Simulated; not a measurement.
ScF₃:
```xyz
4
Lattice="4.0214 0.0000 0.0000 0.0000 4.0214 0.0000 0.0000 0.0000 4.0214" Properties=species:S:1:pos:R:3 pbc="T T T"
Sc     0.0000     0.0000     0.0000
F      0.0000     0.0000     2.0107
F      2.0107     0.0000     0.0000
F      0.0000     2.0107     0.0000
```

Relaxed with PBEsol.

**Question.** Decompose the optical modes at the zone centre into irreducible representations, and say which are infrared and Raman allowed.

**Answer.** Point group m-3m: Γ_opt = 2T1u + T2u. Infrared: T1u. Raman: none.

**Question.** Assign frequencies (DFPT, DFT-PBEsol with PAW potentials; without the LO–TO term).

**Answer.** T2u 130, T1u 193, T1u 448 cm⁻¹.

Space group Pm-3m (ReO3 type). The workflow started from a Materials Project entry (that database holds measured and hypothetical structures alike); the Crystallography Open Database files this formula in space group No. 221, but the cells were not matched. Its standing as an ambient phase is unchecked. The cell was relaxed with PBEsol under the symmetry of its start; whether a distortion lowers the energy is not shown. The run is not spin-polarised.

Potentials: the earlier of the program's two PAW sets. The files were generated under PBE; for other functionals the program regenerates the frozen cores, and for LDA and PBEsol the local potential too.
